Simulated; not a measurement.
# Ga2Ge3O: balancing the decomposition

These are results of DFT PBE, scalar-relativistic, plane waves, PAW, not measurements. Settings: cutoff 420 eV, Γ-centred meshes spaced at most about 0.3 Å⁻¹, and about 0.25 Å⁻¹ or finer for metals (2π included), Gaussian smearing. No spin polarisation.

Energies over the elements count from the elements' standard structures at the same level (O₂ as a molecule), with no fitted energy shifts.

These are static total energies at zero pressure.

A trial structure of Ga2Ge3O (reached from: CeGa2Ni3 type (Cmmm); relaxed: space group Cmmm (No. 65), a = 5.941 Å, b = 8.872 Å, c = 4.740 Å) has a formation energy of -0.020 eV/atom. At its composition the lowest mixture among the elements and 8 reference phases computed alike (others may be missing) consists of these:

```csv
phase,source,ΔE_f (eV/atom)
Ga (solid),element,-0.001
Ge (solid),element,-0.003
Ga2O3 (C2/m),Materials Project,-1.823
```

The lowest database cells of Ga (-0.001) and Ge (-0.003) lie slightly below the reference, hence the non-zero entries.

Task: Write the balanced decomposition and find its energy per atom, per formula unit and per mole of formula units.

Result: Balancing Ga, Ge and O gives 3 Ga2Ge3O → 4 Ga + 9 Ge + Ga2O3. The left side holds 18 atoms, and the products take 4/18 (Ga), 9/18 (Ge) and 5/18 (Ga2O3) of them. The mixture therefore lies at 4/18 × (-0.001) + 9/18 × (-0.003) + 5/18 × (-1.823) = -0.508 eV/atom. The reaction energy is -0.508 − (-0.020) = -0.488 eV/atom. Times 6 atoms that is -2.928 eV per Ga2Ge3O, and times 96.485 it is -283 kJ per mole of Ga2Ge3O. Decomposition is downhill, so the trial structure is unstable against this mixture.
